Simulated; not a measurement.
A starting guess for GeSe:

```yaml
crystal:
  lattice:
    - [3.65345, 0.00000, 0.00000]
    - [-1.82673, 3.16398, 0.00000]
    - [0.00000, 0.00000, 3.56559]
  atoms:
    - { symbol: Ge, position: [0.00000, 0.00000, 0.00000] }
    - { symbol: Se, position: [0.66667, 0.33333, 0.50000] }
```

Task: What pressure does PBE in a plane-wave PAW code find here?

Result: 7.7 GPa.

Task: Cell and atoms are relaxed under the start's symmetry. What changes?

Result: The volume grows by 11.2 % and the energy changes by -51 meV/atom; space group P-6m2. Structure at the end of this first relaxation, on a coarse k-mesh:
```yaml
crystal:
  lattice:
    - [3.78954, 0.00000, 0.00000]
    - [-1.89477, 3.28184, 0.00000]
    - [0.00000, 0.00000, 3.68583]
  atoms:
    - { symbol: Ge, position: [0.00000, 0.00000, 0.00000] }
    - { symbol: Se, position: [0.66667, 0.33333, 0.50000] }
```

A made-up cell: these elements were put on the sites of a structure type; neither database checked (COD, Materials Project) lists it. It is not the phase usual at ambient conditions (space group No. 62). The PBE relaxation kept the symmetry of its start; whether a distortion lowers the energy is not shown.

Potentials: the later of the program's two PAW sets.
